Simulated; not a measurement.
Input file for the program:

Input:
```yaml
crystal:
  lattice:
    - [3.9927736386, 0.0, 0.0]
    - [0.0, 3.9927736386, 0.0]
    - [0.0, 0.0, 3.9927736386]
  atoms:
    - { symbol: In, position: [0.0, 0.0, 0.0] }
    - { symbol: Pt, position: [0.0, 0.5, 0.5] }
    - { symbol: Pt, position: [0.5, 0.0, 0.5] }
    - { symbol: Pt, position: [0.5, 0.5, 0.0] }
kpoints:
  mp_grid: { grid: [10, 10, 10] }
  band_path:
    path:
      - [[0.0, 0.0, 0.0], [0.0, 0.5, 0.0], [0.5, 0.5, 0.0], [0.0, 0.0, 0.0], [0.5, 0.5, 0.5], [0.0, 0.5, 0.0]]  # Γ-X-M-Γ-R-X
      - [[0.5, 0.5, 0.5], [0.5, 0.5, 0.0]]  # R-M
    npoints: 18
basis: { xc_grid: 2 }
hamiltonian:
  xc: pbesol
  pseudopotentials: { kind: paw }
scf:
  n_extra_bands: 8
  convergence: { dr2_threshold: 0.0000000001 }
  occupations: { method: gaussian, width: 0.1 }
checkpoint: { write: metal.run }
output:
  forces: true
  stress: true
  eigenvalues: true
  cutoff_correction: 700 eV
  dos:
    e_range: [-15.0, 12.0]
    de: 0.05
    nscf_kmesh: { grid: [16, 16, 16] }
    projected: { site_lists: { cell: [In, Pt] } }
```

Output (shortened):

```
Pseudopotential: In, paw, valence charge 13
Pseudopotential: Pt, paw, valence charge 18
Functional definition: PBEsol
Crystal: 4 atoms, lattice volume = 63.654 Å³
Basis set: ecut = 420 eV, 1237 PW (Γ), exchange–correlation on 54×54×54 points (8 copies of the dense FFT grid, shifted against one another)
Bands: 42, of which v1, the nominal top of the filled ones, is band 34 counted from 1 (33 counted from 0)
Symmetry: 48 space group operations
Space group: Pm-3m (ITA 221), of the structure as read, at distance tolerance 4.0e-5 Å
k-points: 56 of 1000
SCF iter   1: F=—  HF=-42678.384421 eV  |F-HF|=—  |Δ(HF+E_count)|=         —  Δρ=9.72e-3  dr2=6.65e-2  ethr=1.77e-3  ⟨swp⟩=6.0  Hψ=8731  notcnv=0  defer=23
preconditioner: auto → Kerker (q_TF=auto, 2.752 Å⁻¹)
SCF iter   2: F=—  HF=-42678.372967 eV  |F-HF|=—  |Δ(HF+E_count)|=   1.15e-2  Δρ=4.79e-3  dr2=1.80e-2  ethr=9.93e-5  ⟨swp⟩=1.1  Hψ=2899  notcnv=0  defer=31
SCF iter   3: F=—  HF=-42678.368657 eV  |F-HF|=—  |Δ(HF+E_count)|=   4.31e-3  Δρ=8.15e-4  dr2=5.43e-4  ethr=2.69e-5  ⟨swp⟩=2.0  Hψ=2905  notcnv=0  defer=31
SCF iter   4: F=—  HF=-42678.368526 eV  |F-HF|=—  |Δ(HF+E_count)|=   1.31e-4  Δρ=1.66e-4  dr2=4.02e-5  ethr=8.10e-7  ⟨swp⟩=2.5  Hψ=3097  notcnv=0  defer=31
SCF iter   5: F=—  HF=-42678.368528 eV  |F-HF|=—  |Δ(HF+E_count)|=   2.27e-6  Δρ=5.28e-5  dr2=1.75e-6  ethr=6.00e-8  ⟨swp⟩=2.2  Hψ=3093  notcnv=0  defer=31
SCF iter   6: F=—  HF=-42678.368532 eV  |F-HF|=—  |Δ(HF+E_count)|=   4.25e-6  Δρ=1.45e-5  dr2=1.81e-7  ethr=2.61e-9  ⟨swp⟩=2.0  Hψ=3009  notcnv=0  defer=31
SCF iter   7: F=—  HF=-42678.368532 eV  |F-HF|=—  |Δ(HF+E_count)|=   4.98e-8  Δρ=4.02e-6  dr2=8.79e-9  ethr=2.71e-10  ⟨swp⟩=2.0  Hψ=3249  notcnv=0  defer=31
SCF iter   8: F=—  HF=-42678.368532 eV  |F-HF|=—  |Δ(HF+E_count)|=   1.27e-9  Δρ=1.14e-6  dr2=1.05e-9  ethr=1.31e-11  ⟨swp⟩=2.0  Hψ=3045  notcnv=0  defer=31
SCF iter   9: F=-42678.368532 eV  HF=-42678.368532 eV  |F-HF|=0.00e0  |Δ(HF+E_count)|=  2.18e-10  Δρ=1.96e-7  dr2=1.91e-11  ethr=1.00e-12  ⟨swp⟩=7.4  Hψ=11064  notcnv=0
SCF 1 converged in 9 iterations: F = -42678.368532 eV  dr2 = 1.91e-11
NSCF: frozen V_eff on 110 k-points
NSCF: frozen V_eff on 165 k-points
SCF converged after 9 iterations
Free energy (F): -42678.368532 eV
Harris-Foulkes:  -42678.368532 eV  (|F-HF|=0.00e0)
Internal energy: -42678.354755 eV  (E = F + TS)
E sigma→0 (E₀):  -42678.361643 eV
Entropy (-TS):   -0.013778 eV (-3.444 meV/atom)
Estimated correction to a cutoff of 700 eV: -0.007686 eV
Fermi energy:    20.677876 eV
--- Per-component energies (eV) ---
  E_band       = -402.593181
  E_kinetic    = 2162.505377
  E_local      = -5514.274922  (includes V_loc(G=0)·N_el)
  E_nonlocal   = 978.771513
  E_hartree    = 2079.929933
  E_xc         = -996.193147
  E_vxc        = -1009.547425  (∫ρ·V_xc dr)
  E_paw        = -32035.771915  (= ΣΔE_a)
  E_vpaw       = -1179.908157  (= ΣTr[D̂ρ^β])
  E_aug_tail   = 0.000594  (compensation charges beyond the density's cutoff)
  E_ewald      = -9354.419033
  E_core_change = 1.096846  (= ΣΔE_core)
  E_smearing   = -0.013778  (= −TS)
  E_closure    =  0.000000  (closes the sum)
  Σ components = -42678.368532   (vs F -42678.368532, Δ=0.00e0)
  [band-id]    e_kinetic+e_local+e_nonlocal+2·e_hartree+e_vxc+e_vpaw+e_augmentation_tail = -402.593155   (vs E_band -402.593181, Δ=2.54e-5)
--- Forces (eV/Å), atoms counted from 1 ---
  atom   1  In     0.00000000     0.00000000     0.00000000
  atom   2  Pt     0.00000000     0.00000000     0.00000000
  atom   3  Pt     0.00000000     0.00000000     0.00000000
  atom   4  Pt     0.00000000     0.00000000     0.00000000
  max |Σ_I F_I| component: 0.0 eV/Å
--- Stress (GPa, compression-positive) ---
        0.000024       0.000000       0.000000
        0.000000       0.000024       0.000000
        0.000000       0.000000       0.000024
  P = ⅓ Tr σ = 0.0000 GPa (0.000 kbar)
--- Band table (eV; the first three rows and the last of 56) ---
  k-point 0: bands = ["-77.5100", "-77.4844", "-77.4844", "-31.8330", "-31.8330", "-31.8330", "-31.6691", "-31.6691", "-31.6691", "-31.5690", "-31.5690", "-31.5690", "6.3964", "6.3964", "6.4596", "6.4596", "6.4596", "10.0803", "14.0010", "15.4942", "15.4942", …
  k-point 1: bands = ["-77.5094", "-77.4849", "-77.4844", "-31.8294", "-31.8294", "-31.8269", "-31.6701", "-31.6701", "-31.6693", "-31.5758", "-31.5718", "-31.5718", "6.4033", "6.4105", "6.4613", "6.4659", "6.4659", "10.2010", "14.0772", "15.5123", "15.5391", …
  k-point 2: bands = ["-77.5078", "-77.4865", "-77.4844", "-31.8192", "-31.8192", "-31.8091", "-31.6732", "-31.6732", "-31.6700", "-31.5955", "-31.5791", "-31.5791", "6.4212", "6.4474", "6.4657", "6.4824", "6.4824", "10.5588", "14.2779", "15.3864", "15.5617", …
  k-point 55: bands = ["-77.4928", "-77.4928", "-77.4928", "-31.9185", "-31.8028", "-31.8028", "-31.8028", "-31.5855", "-31.5855", "-31.5774", "-31.5774", "-31.5774", "6.3973", "6.3973", "6.3973", "6.6069", "6.6069", "12.7994", "14.8569", "14.8569", …
```

Cost: roughly 30 core-seconds on shared cores.

The workflow started from a Materials Project entry (that database holds measured and hypothetical structures alike); the Crystallography Open Database files this formula in space group No. 221, but the cells were not matched. Its standing as an ambient phase is unchecked. Symmetry was held in the PBEsol relaxation; of distortions, only those at the zone centre were tested. The run is not spin-polarised. Scalar-relativistic: spin–orbit coupling is off unless named, which matters more the heavier the elements.

Potentials: the later of the program's two PAW sets.

The program is a plane-wave DFT code.
